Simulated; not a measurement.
A scan (energy over volume and axial ratio; atoms clamped) gave these values. All values below come from r2SCAN (plane waves to 500 eV, PAW, scalar-relativistic).

- Shear modulus C′ = (C11 − C12)/2 (fit, atoms clamped) = 34 GPa

**Question.** Of these crystals, all scanned alike, which one is it?
A) CuI (zinc blende)
B) BaAl₂ (cubic Laves, MgCu2 type)
C) PbTe (rock salt)
D) CsPbBr₃ (cubic perovskite)

**Answer.** B, BaAl₂ (cubic Laves, MgCu2 type). The others have, for the shear modulus C′ = (C11 − C12)/2: PbTe 54 GPa, CsPbBr3 21 GPa, CuI 9 GPa

All were relaxed with their symmetry unable to fall. CuI is run without spin polarisation. Spin-orbit coupling is left out. This is a high-temperature form of CsPbBr3. This structure of BaAl2 comes from the Materials Project and wasn't matched to a measured cell, so whether it has been observed is unchecked. With partly filled bands, the response to shear is sensitive to the k mesh, so small differences along c/a are uncertain.

(Under strain, the slope of the energy per volume gives the stress and its curvature an elastic modulus.)
